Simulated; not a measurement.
# MgNi₂Se₃ and its competing phases

Theory: DFT PBE, scalar-relativistic, plane waves, PAW. All cells share a 420 eV cutoff and Γ-centred k meshes spaced at most about 0.3 Å⁻¹ (about 0.25 or finer for metals, 2π included). No spin polarisation.

Energies over the elements count from the elements' standard structures at the same level, with no fitted energy shifts.

Temperature and zero-point effects are left out. No Hubbard U is applied to the 3d shell of Ni. The reference form of Se is held partly by dispersion forces, which this level lacks.


The candidate was reached from: Mg and Ni ordered on rock salt sites.

```yaml
crystal:
  lattice:
    - [-1.83207, 1.83207, 7.69617]
    - [1.83207, -1.83207, 7.69617]
    - [1.83207, 1.83207, -7.69617]
  atoms:
    - { symbol: Mg, position: [0.50000, 0.50000, 0.00000] }
    - { symbol: Ni, position: [0.83334, 0.83334, 0.00000] }
    - { symbol: Ni, position: [0.16667, 0.16667, 0.00000] }
    - { symbol: Se, position: [0.00000, 0.00000, 0.00000] }
    - { symbol: Se, position: [0.67797, 0.67797, 0.00000] }
    - { symbol: Se, position: [0.32203, 0.32203, 0.00000] }
```

The lowest competing mixture at this composition:

```tsv
phase	space group	source	share of atoms	ΔE_f (eV/atom)
MgSe	P6_3mc (No. 186)	Materials Project	0.3333	-1.261
Ni3Se2	R32 (No. 155)	COD	0.2778	-0.263
Ni3Se4	Fd-3m (No. 227)	Materials Project	0.3889	-0.307
```

Q: What are the hull's energy here, the candidate's formation energy and its margin?

A: The hull lies at -0.613 eV/atom, the weighted sum of the last column. The candidate has -0.409 eV/atom, which is at least 0.20 eV/atom above it. The candidate matches no cell in the subsets of the Crystallography Open Database and the Materials Project at hand. A phase this far over the hull is unlikely to be made.
